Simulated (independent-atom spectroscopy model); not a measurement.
Neutron scattering length density of Sr₂ZnWO₆

Material: Sr₂ZnWO₆, density 6.866 g/cm³ (from a cell in the Crystallography Open Database). Computed from tabulated neutron scattering lengths and cross sections; absorption goes as the wavelength, and magnetic scattering is left out.

Wavelength 6 Å.

- Scattering length density: 4.71 × 10⁻⁶ Å⁻²
- Critical q: 0.0154 Å⁻¹
- Absorption coefficient: 0.582 cm⁻¹
- Incoherent coefficient: 0.0145 cm⁻¹
- N × coherent cross section (no crystal structure): 0.356 cm⁻¹
- 1/e length, absorption and incoherent: 16.8 mm
- X-ray scattering length density at Cu Kα (rₑNΣf₁, Henke): 49.5 × 10⁻⁶ Å⁻²
